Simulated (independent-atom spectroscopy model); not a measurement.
Calculated thin-foil intensities (RBEB ionisation, xraylib yields and rates) for an ideal detector. Only a fixed set of main lines is modelled (Kα, Kβ; from Sc Lℓ, Lη, Lα, Lβ1-4,6,15, Lγ1-3; from Gd Mα and Mβ, which are rough), and Siegbahn partners within 80 eV are merged at their weighted mean. Lines under 0.5 % are left out. Conditions: 100 keV beam, spectrum up to 20 keV.

Problem. Which composition gives this spectrum?

```
energy (keV)  relative intensity
       0.743                 6.7
       0.760                 1.7
       0.851                90.1
       0.868                24.8
       0.940                 4.8
       1.120                 4.5
       1.155                 1.7
       1.282                96.1
       1.317                40.6
       1.384                 5.7
       2.377                 3.7
       2.519                 1.1
       2.696               100.0
       2.834                36.3
       2.906                 8.4
       2.923                0.69
       3.001                 6.7
       3.144                 2.5
       3.364                 1.4
       7.472                84.4
       8.265                11.4
      10.532                66.3
      11.724                 9.7
```

In this model the signal per atom, relative to the largest, is 0.901 for the peak at 0.851, 0.961 for the peak at 1.282, 1.00 for the peak at 2.696.

A. NiAsRh
B. Ni₂As₂Rh
C. Ni₂As₃Rh₂
D. Ni₂As₃Rh

Solution. A. Assignments: 0.743 Ni Lℓ, 0.760 Ni Lη, 0.851 Ni Lα1,2, 0.868 Ni Lβ1, 0.940 Ni Lβ3,4, 1.120 As Lℓ, 1.155 As Lη, 1.282 As Lα1,2, 1.317 As Lβ1, 1.384 As Lβ3,4, 2.377 Rh Lℓ, 2.519 Rh Lη, 2.696 Rh Lα1,2, 2.834 Rh Lβ1, 2.906 Rh Lβ3,4, 2.923 Rh Lβ6, 3.001 Rh Lβ2,15, 3.144 Rh Lγ1, 3.364 Rh Lγ2,3, 7.472 Ni Kα1,2, 8.265 Ni Kβ1,3, 10.532 As Kα1,2, 11.724 As Kβ1,3. Intensity over signal per atom gives Ni 90.1/0.901 ≈ 100, As 96.1/0.961 ≈ 100, Rh 100.0/1.00 ≈ 100, in the ratio 1 : 1 : 1.
